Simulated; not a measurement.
NbN:
```yaml
crystal:
  lattice:
    - [0.00000, 2.20574, 2.20574]
    - [2.20574, 0.00000, 2.20574]
    - [2.20574, 2.20574, 0.00000]
  atoms:
    - { symbol: N, position: [0.00000, 0.00000, 0.00000] }
    - { symbol: Nb, position: [0.50000, 0.50000, 0.50000] }
```

Relaxed with r²SCAN.

Q: Map the electron localisation function on the plane through (0.000, 0.000, 0.000) spanned by u = [1, 0, 0] and v = [0, 1, -1] in lattice vectors, from the unnamed program at the r²SCAN level (PAW).

A: x is the fraction of u, y of v (the angle between them is 90°; rows are the nearest grid lines); atoms in the plane: N at (0.00, 0.00), Nb at (0.50, 0.50).
```
|01799742124799710|
|14899631113699841|
|78997311111379987|
|99984112321148999|
|99741147874114799|
|76311589998511367|
|43114898889841134|
|21137985258973112|
|11138982028983111|
|21137985258973112|
|43114898889841134|
|76311589998511367|
|99741147874114799|
|99984112321148999|
|78997311111379987|
|14899631113699841|
|01799742124799710|
```
Scale: ten equal steps from 0.035 (start of '0') to 0.805 (end of '9'), in the order '0123456789'; x runs from 0.000 to 1.00, y from 0.000 (bottom) to 1.00 (top).

The density is the valence pseudo-density with augmentation charge, so density and ELF within about 1 Å of a nucleus are not all-electron values.

Space group Fm-3m (rock salt). The cell was relaxed with r²SCAN under the symmetry of its start; of distortions, only those at the zone centre were tested. No spin polarisation was allowed.

Potentials: the later of the program's two PAW sets.
